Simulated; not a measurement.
Input and command of a calculation (plane waves; scalar-relativistic PAW potentials unless the input names others):

```yaml
crystal:
  lattice:
    - [3.3824290653, 0.0, 0.0]
    - [0.0, 3.3824290653, 0.0]
    - [0.0, 0.0, 3.3824290653]
  atoms:
    - { symbol: Ag, position: [0.0, 0.0, 0.0] }
    - { symbol: Cl, position: [0.5, 0.5, 0.5] }
basis:
  ecutwfc: 420
kpoints:
  mp_grid: { grid: [10, 10, 10] }
hamiltonian:
  xc: pbesol
scf:
  occupations: { method: methfessel_paxton, width: 5.0 }
  max_iter: 75
output:
  forces: true
  eigenvalues: true
  stress: true
```

```bash
dft run input.yaml --threads 1 --pin off --max-ram 1331MiB --backend cpu --events-out ev --progress --plain --runs-dir out
```

Abridged log:
```
Basis set: ecut = 420 eV, 739 PW (Γ), exchange–correlation on 48×48×48 points (8 copies of the dense FFT grid, shifted against one another)
Bands: 31, of which v1, the nominal top of the filled ones, is band 13 counted from 1 (12 counted from 0)
Symmetry: 48 space group operations
k-points: 56 of 1000
SCF iter   1: F=—  HF=-8581.536639 eV  |F-HF|=—  |Δ(HF+E_count)|=         —  Δρ=2.31e-2  dr2=1.99e-1  ethr=1.77e-3  ⟨swp⟩=5.6  Hψ=7555  notcnv=0
SCF iter   2: F=—  HF=-8581.497816 eV  |F-HF|=—  |Δ(HF+E_count)|=   3.88e-2  S|Δr|=    0.00e0  Δρ=1.21e-2  dr2=6.22e-2  ethr=7.66e-4  ⟨swp⟩=1.0  Hψ=2184  notcnv=0
SCF iter   3: F=—  HF=-8581.480400 eV  |F-HF|=—  |Δ(HF+E_count)|=   1.74e-2  S|Δr|=    0.00e0  Δρ=1.51e-3  dr2=8.33e-4  ethr=2.39e-4  ⟨swp⟩=1.9  Hψ=2122  notcnv=0
SCF iter   4: F=—  HF=-8581.480339 eV  |F-HF|=—  |Δ(HF+E_count)|=   6.12e-5  S|Δr|=    0.00e0  Δρ=2.43e-4  dr2=2.55e-5  ethr=3.20e-6  ⟨swp⟩=2.5  Hψ=2397  notcnv=0
SCF iter   5: F=—  HF=-8581.480339 eV  |F-HF|=—  |Δ(HF+E_count)|=   7.12e-7  S|Δr|=    0.00e0  Δρ=5.20e-5  dr2=7.80e-7  ethr=9.80e-8  ⟨swp⟩=1.1  Hψ=1754  notcnv=0
SCF iter   6: F=-8581.480338 eV  HF=-8581.480338 eV  |F-HF|=5.31e-10  |Δ(HF+E_count)|=   1.54e-7  S|Δr|=    0.00e0  Δρ=2.64e-6  dr2=2.46e-9  ethr=3.85e-10  ⟨swp⟩=6.7  Hψ=7514  notcnv=0
SCF 1 converged in 6 iterations: F = -8581.480338 eV  dr2 = 2.46e-9
SCF converged after 6 iterations
Stability not checked: this state was not tested for a lower state beside it, because cold or Methfessel-Paxton smearing, or corrected tetrahedra, fill the levels in a way that the test cannot read (fill_not_monotonic; see scf.lower_state_search)
Free energy (F): -8581.480338 eV
Harris-Foulkes:  -8581.480338 eV  (|F-HF|=5.31e-10)
Internal energy: -8583.764633 eV  (E = F + TS)
E sigma→0 (E₀):  -8582.051412 eV
Entropy (-TS):   2.284294 eV (1142.147 meV/atom)
Fermi energy:    10.849643 eV
Step filling:    the computed levels leave a gap of 0.5585 eV = 0.1 smearing widths at the electron count; against every level under it full and every level over it empty, smearing changes F+E_penalty+E_count by +2093.074 meV and its σ→0 estimate by +1522.000 meV
--- Forces (eV/Å), atoms counted from 1 ---
  atom   1  Ag     0.00000000     0.00000000     0.00000000
  atom   2  Cl     0.00000000     0.00000000     0.00000000
--- Stress (GPa, compression-positive) ---
       -4.052063       0.000000       0.000000
        0.000000      -4.052063       0.000000
        0.000000       0.000000      -4.052063
  P = ⅓ Tr σ = -4.0521 GPa (-40.521 kbar)
```

Question: What should be changed?

Answer: The fault is a smearing of electronvolts (scf.occupations: {"method": "gaussian", "width": 0.05} → {"method": "methfessel_paxton", "width": 5.0}, the first being the value of the sound run). Setting it back cures it. A reference run from the same start on usual settings converged with pressure -2.61 GPa, largest force 0.000 eV/Å, gap on the mesh 0.42 eV.

Run times: of two timed runs behind this (inputs of 2 atoms), the shorter took 4.7 s of wall time and the longer 5.5 s, on one thread (processor not recorded). Of these: PBEsol single point, 4.7 s. The program was a development build.
